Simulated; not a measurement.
A starting guess for W:

```
CELL_PARAMETERS angstrom
     -1.58000     1.58000     1.58000
      1.58000    -1.58000     1.58000
      1.58000     1.58000    -1.58000
ATOMIC_POSITIONS crystal
  W  0.00000 0.00000 0.00000
```

Question: What pressure does plane-wave PAW LDA find here?

Answer: -7.2 GPa.

Question: Cell and atoms are relaxed under the start's symmetry. What changes?

Answer: The volume shrinks by 2.2 % and the energy changes by -8 meV/atom; space group Im-3m. Structure at the end of this first relaxation, on a 15×15×15 k-mesh:
```
CELL_PARAMETERS angstrom
     -1.56816     1.56816     1.56816
      1.56816    -1.56816     1.56816
      1.56816     1.56816    -1.56816
ATOMIC_POSITIONS crystal
  W  0.00000 0.00000 0.00000
```

Symmetry was held in the LDA relaxation. The run is not spin-polarised. Scalar-relativistic: spin–orbit coupling is off unless named, which matters more the heavier the elements.

Potentials: the earlier of the program's two PAW sets. The files were generated under PBE; for other functionals the program regenerates the frozen cores, and for LDA and PBEsol the local potential too.
